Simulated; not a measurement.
**Rb$_{2}$ThF$_{6}$: reading a single point**

```
CELL_PARAMETERS angstrom
3.42176 5.92666 0.00000
-3.42176 5.92666 0.00000
0.00000 0.00000 3.82638
ATOMIC_POSITIONS crystal
F 0.22000 0.78000 0.50000
F 0.78000 0.00000 0.50000
F 0.00000 0.22000 0.50000
Rb 0.33330 0.33340 0.50000
Rb 0.66670 0.66660 0.50000
F 0.64000 0.36000 0.00000
F 0.36000 0.00000 0.00000
F 0.00000 0.64000 0.00000
Th 0.00000 0.00000 0.00000
```

Single point with r2SCAN, no spin polarisation. Cutoff 500 eV, PAW datasets, 5×5×7 Γ-centred k mesh, fermi-dirac filling (width 0.1 eV).

Problem. Which atom feels the largest force, and which way?

Solution. The largest is on F6 (and as large on other atoms): 1.27 eV/Å, components (1.27, 0.00, 0.00). It makes 0° with the line to a nearest neighbour, Th9 at 2.46 Å, pointing towards it.

Problem. Is there a gap, and of what kind?

Solution. The gap is 6.33 eV, indirect (the least direct gap found is 6.38 eV).

Problem. What do density and ELF say about some of the short contacts?

Solution. F–Th at 2.43 Å: least valence density 0.39 e/Å³ and ELF 0.16 there. F–F at 2.61 Å: least valence density 0.13 e/Å³ and ELF 0.04 there, a closed-shell (ionic or weak) contact. F–Rb at 2.75 Å: least valence density 0.12 e/Å³ and ELF 0.03 there, a closed-shell (ionic or weak) contact. These are pseudo-fields; inside the PAW spheres they differ from the all-electron ones.

Problem. Is it stable against the elements?

Solution. -3.83 eV an atom against the elements' usual phases (free molecules for gases, crystals otherwise, with no correction for O₂ or N₂), so it is bound against them; other compounds may still compete. Relaxing would lower it.

Origin: a database entry at a rescaled volume. Caveats: no spin-orbit coupling, which can shift this gap by tenths of an eV.

The run behind this (9 atoms in its input) needed 2 min of wall time on one thread (processor not recorded). The program was a development build.
